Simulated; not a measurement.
## AgAt (space group F-43m, from a cell of AgI)

The computed numbers are results of PBEsol, scalar-relativistic (no spin polarisation) in a plane-wave PAW code at 600 eV, Γ-centred 8×8×8 mesh, 0.05 eV Gaussian smearing. The datasets are the program's generated set soft_2.

```
Ag At
1.0
     0.00000    3.31878    3.31878
     3.31878    0.00000    3.31878
     3.31878    3.31878    0.00000
Ag At
1 1
Direct
  0.00000 0.00000 0.00000
  0.75000 0.75000 0.75000
```

The structure was built from a prototype; whether the compound forms in it isn't claimed.

The cell above was scaled in volume, its shape and atoms being fixed by the lattice's symmetry. Energies are counted from the cell above.

The cell is relaxed to zero pressure at this level.

| V (Å³/atom) | ΔE (meV/atom) | P (GPa) | gap on the mesh (eV) |
| --- | --- | --- | --- |
| 35.09 | 6.3 | 1.45 | 0.24 |
| 35.82 | 1.5 | 0.68 | 0.27 |
| 36.55 | 0.0 | 0.00 | 0.29 |
| 37.29 | 1.4 | -0.59 | 0.31 |
| 38.02 | 5.3 | -1.12 | 0.33 |

Task: What do the points give for the equilibrium volume, the bulk modulus and its pressure derivative (third-order Birch–Murnaghan)?

Result: V0 = 36.56 Å³/atom, B0 = 32 GPa, B0′ = 5.4.

B0·V0 = 31.8 GPa × 36.56 Å³ = 7.25 eV/atom sets the scale: near the minimum ΔE ≈ ½ B0 V0 x², with x = V/V0 − 1, and a pressure of 0.3 GPa squeezes the volume by about 1 %. At the ends of the curve: x = −4.0 % predicts 5.8 meV/atom and the run gives 6.3; x = +4.0 % predicts 5.8 meV/atom and the run gives 5.3. The curve is steeper than the parabola on the compressed side and flatter on the expanded side: the bulk modulus rises with pressure.

Scalar-relativistic only: spin–orbit splittings of the heavy atoms' levels are missing. The cutoff lies a little under the one recommended for one of the datasets. Spin–orbit coupling shifts the heavy anion's p levels by more than this gap and may close it.

Time and hardware: 5 of the runs behind this (PBEsol single point; inputs of 2 atoms) needed 2.7 to 12 s of wall time each (median 2.9 s), on 4 threads (processor not recorded). The program was a development build.
